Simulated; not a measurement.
An input:

Input:
```yaml
crystal:
  lattice:
    - [0.0, 2.3226256481, 2.3226256481]
    - [2.3226256481, 0.0, 2.3226256481]
    - [2.3226256481, 2.3226256481, 0.0]
  atoms:
    - { symbol: Ce, position: [0.0, 0.0, 0.0] }
kpoints:
  mp_grid: { grid: [15, 15, 15] }
hamiltonian:
  xc: r2scan
  dispersion: d4
  pseudopotentials: { paw: { folder: ./paw }, kind: paw }
scf:
  occupations: { method: gaussian, width: 0.1 }
relax:
  f_tol: 0.01
  max_steps: 60
  cell: { stress_tol: 0.008 }
output: { eigenvalues: true }
```

### Question
How many symmetry operations and irreducible k-points will the run report?

### Answer
48 operations, 120 of 3375 k-points.

### Question
With a cutoff of 500 eV, how many plane waves at Γ?

### Answer
609.

It took very roughly 30 core-seconds on shared server cores.

Space group Fm-3m (fcc (Cu type)). The r²SCAN+D4 relaxation kept the symmetry of its start. No spin polarisation was allowed. The 4f shell is in the valence. No Hubbard U is applied. The pairwise dispersion correction was not fitted to metals. Spin–orbit coupling is left out wherever it is not named.

Potentials: the earlier of the program's two PAW sets. The files were generated under PBE; for other functionals the program regenerates the frozen cores, and for LDA and PBEsol the local potential too.

The program is a plane-wave DFT code.
